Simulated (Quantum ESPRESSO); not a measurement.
Electric field gradients in SrC$_{2}$

```yaml
crystal:
  lattice:
    - [-2.04889, 2.04889, 3.40667]
    - [2.04889, -2.04889, 3.40667]
    - [2.04889, 2.04889, -3.40667]
  atoms:
    - { symbol: Sr, position: [0.00000, 0.00000, 0.00000] }
    - { symbol: C, position: [0.40793, 0.40793, 0.00000] }
    - { symbol: C, position: [0.59207, 0.59207, 0.00000] }
```
Geometry: a computed entry of the Materials Project; it was not checked against measured cells. It is SrC2 in I4/mmm; whether this form has been observed was not checked. Stability against distortions was not tested. Forces on the atoms reach 0.50 eV/Å at this level.

Principal values are ordered |Vxx| ≤ |Vyy| ≤ |Vzz|, η = (Vxx − Vyy)/Vzz, and C_Q = eQVzz/h is given by its size. Cores are frozen. Against all-electron runs on small test molecules, this scheme's |Vzz| missed by +9 % on C. Sr had no test against all-electron runs. The structure is static (0 K, no zero-point motion).

Quadrupole moments taken as inputs (sizes, barn, from the tables of PySCF and pymatgen): ⁸⁷Sr 0.305.

### Question
What do the calculations give at each independent site (field gradients by PBE PAW (JTH datasets; density from pw.x of a modified build of Quantum ESPRESSO, gradients reconstructed from it by a script), 20 Ha, k-mesh 8×8×8 through Γ)?

### Answer
| site | site symmetry | Vzz (10²¹ V/m²) | η_Q | ∣C_Q∣ (MHz) |
|---|---|---|---|---|
| Sr (atom 1) | 4/mmm | -5.93 | 0.00 | 43.8 (⁸⁷Sr) |
| C (atoms 2, 3) | 4mm | -7.67 | 0.00 | – |
